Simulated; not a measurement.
# How the vibrations of SnPt₃ change with volume

Computed with DFT LDA, scalar-relativistic, plane waves, PAW. Plane waves to 420 eV; Γ-centred k mesh 10×10×10; Fermi-Dirac smearing of 0.15 eV. No spin polarisation. Phonons by linear response, acoustic sum rule imposed.

The cell, relaxed at this level:
```cif
data_structure
_symmetry_space_group_name_H-M 'P 1'
_symmetry_Int_Tables_number 1
_cell_length_a 3.9804
_cell_length_b 3.9804
_cell_length_c 3.9804
_cell_angle_alpha 90.000
_cell_angle_beta 90.000
_cell_angle_gamma 90.000
_cell_volume 63.06
loop_
_atom_site_label
_atom_site_type_symbol
_atom_site_fract_x
_atom_site_fract_y
_atom_site_fract_z
_atom_site_occupancy
Sn1 Sn 0.00000 0.00000 0.00000 1
Pt1 Pt 0.00000 0.50000 0.50000 1
Pt2 Pt 0.50000 0.00000 0.50000 1
Pt3 Pt 0.50000 0.50000 0.00000 1
```

In a metal, frequencies depend on the k mesh and the smearing, soft modes most. Spin–orbit coupling is left out, which can shift energies with elements as heavy as these.

Cells at 0.98 and 1.02 times the equilibrium volume were relaxed in shape and atoms as far as symmetry leaves them free; γ = −d ln ν / d ln V, modes matched by rank.

(1) Give the optical frequencies at Γ (cm⁻¹) at the three volumes and the mode Grüneisen parameters.

(2) What pressures hold the two strained cells, and what bulk modulus follows?

Results:

(1)
```tsv
0.98 V	V	1.02 V	γ	degeneracy
98	92	85	3.75	3
113	106	99	3.52	3
190	180	170	2.83	3
```

(2) 5.21 GPa at 0.98 V and -4.59 GPa at 1.02 V, so B = −dP/d ln V ≈ 245 GPa.

Wall times, where recorded: LDA single point (2 runs, 4 atoms), 8.2 to 8.3 s each; LDA cell relaxation (4 atoms), 29 s; LDA phonon run (3 runs), 2.9 to 4.6 min each. They ran on one thread of Arm Neoverse V1 or Intel Xeon Platinum 8259CL (Skylake/Cascade Lake). Launch command: `dft run input.yaml --threads 1 --pin off --max-ram 3072MiB --backend cpu --events-out ev --progress --plain --runs-dir out`. Each time covers all that its run computed. The hosts were shared, and the program was a development build.
